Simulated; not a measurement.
Relaxed-ion elastic tensor of Na2S (anti-fluorite, space group No. 225) in GPa (Voigt order), PBEsol (plane waves, PAW); density 1.89 g/cm³, 22.90 Å³ per atom.

|  | 1 | 2 | 3 | 4 | 5 | 6 |
|---|---|---|---|---|---|---|
| 1 | 55.5 | 16.5 | 16.5 | 0.0 | 0.0 | 0.0 |
| 2 | 16.5 | 55.5 | 16.5 | 0.0 | 0.0 | 0.0 |
| 3 | 16.5 | 16.5 | 55.5 | 0.0 | 0.0 | 0.0 |
| 4 | 0.0 | 0.0 | 0.0 | 17.8 | 0.0 | 0.0 |
| 5 | 0.0 | 0.0 | 0.0 | 0.0 | 17.8 | 0.0 |
| 6 | 0.0 | 0.0 | 0.0 | 0.0 | 0.0 | 17.8 |

Question: Is the crystal mechanically stable?

Answer: Yes: the smallest eigenvalue of C is 17.8 GPa.

Question: Work out the Voigt, Reuss and Hill averages.

Answer: K_V = 29.5, K_R = 29.5, K_H = 29.5; G_V = 18.5, G_R = 18.4, G_H = 18.4 GPa.

Question: Give Young's modulus, Poisson's ratio, Pugh's ratio and the universal anisotropy index.

Answer: E = 9KG/(3K + G) = 45.8 GPa; ν = 0.24; K/G = 1.60 (brittle by the Pugh limit of 1.75); A_U = 5G_V/G_R + K_V/K_R − 6 = 0.01.

Question: Estimate the sound speeds and the Debye temperature.

Answer: v_l = √((K + 4G/3)/ρ) = 5360 m/s, v_t = √(G/ρ) = 3130 m/s, mean 3470 m/s; Θ = (h/k)(3n/4πV)^(1/3) v_m = 364 K.

Question: Give the Zener ratio and Young's modulus along [100], [110] and [111].

Answer: A = 2C44/(C11 − C12) = 0.91; 1/E = S11 − 2(S11 − S12 − S44/2)Γ with Γ = 0, 1/4, 1/3 gives 47.9, 45.2, 44.4 GPa.

Space group Fm-3m (anti-fluorite). Symmetry was held in the PBEsol relaxation; of distortions, only those at the zone centre were tested.

Potentials: the later of the program's two PAW sets.
